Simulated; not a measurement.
A starting guess for Cr:

```xyz
1
Lattice="-1.4400 1.4400 1.4400 1.4400 -1.4400 1.4400 1.4400 1.4400 -1.4400" Properties=species:S:1:pos:R:3 pbc="T T T"
Cr     0.0000     0.0000     0.0000
```

Spin-polarised; directions of the starting spins, atom by atom: ↑.

Task: What pressure does the unnamed program at the LDA level (PAW) find here?

Result: -23.8 GPa.

Task: Cell and atoms are relaxed under the start's symmetry. What changes?

Result: The volume shrinks by 9.2 % and the energy changes by -89 meV/atom; space group Im-3m. Structure at the end of this relaxation, on a 16×16×16 k-mesh:
```xyz
1
Lattice="-1.3942 1.3942 1.3942 1.3942 -1.3942 1.3942 1.3942 1.3942 -1.3942" Properties=species:S:1:pos:R:3 pbc="T T T"
Cr     0.0000     0.0000     0.0000
```

The cell was relaxed with LDA under the symmetry of its start. The workflow began spin-polarised and lost its moments. Textbook magnetic order: a spin-density-wave antiferromagnet.

Potentials: the earlier of the program's two PAW sets. The files were generated under PBE; for other functionals the program regenerates the frozen cores, and for LDA and PBEsol the local potential too.
